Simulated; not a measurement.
**Is this Ga2AsP stable against decomposition?**

These are results of DFT PBE, scalar-relativistic, plane waves, PAW, not measurements. All cells share a 420 eV cutoff and Γ-centred k meshes spaced at most about 0.3 Å⁻¹ (about 0.25 or finer for metals, 2π included). No spin polarisation.

Formation energies are uncorrected and refer to the elements' standard structures at the same level. The references include black phosphorus.

These are static total energies at zero pressure. The reference forms of As and P are held partly by dispersion forces, which this level lacks.

The competitors are the elements and 4 reference phases of this chemical system (from databases or known types: AsP, Ga2AsP, GaAs, GaP), relaxed at the same level; other known phases may be missing.

The candidate was reached from: random cell.

```
Ga P As
1.0
     2.85170    0.00000    0.00000
    -1.42585    2.46965    0.00000
     0.00000    0.00000   10.26177
Ga P As
2 1 1
Direct
  0.66667 0.33333 0.73223
  0.66667 0.33333 0.26777
  0.00000 0.00000 0.50000
  0.66667 0.33333 0.00000
```

The lowest competing mixture at this composition:

```csv
phase,space group,source,share of atoms,ΔE_f (eV/atom)
GaAs,F-43m (No. 216),COD,0.5000,-0.352
GaP,F-43m (No. 216),Materials Project,0.5000,-0.432
```

**Question.** What are the hull's energy here, the candidate's formation energy and its margin?

**Answer.** The hull lies at -0.392 eV/atom, the weighted sum of the last column. The candidate has 0.263 eV/atom, which is 0.66 eV/atom above it. The candidate matches no cell in the subsets of the Crystallography Open Database and the Materials Project at hand. A phase this far over the hull is unlikely to be made.
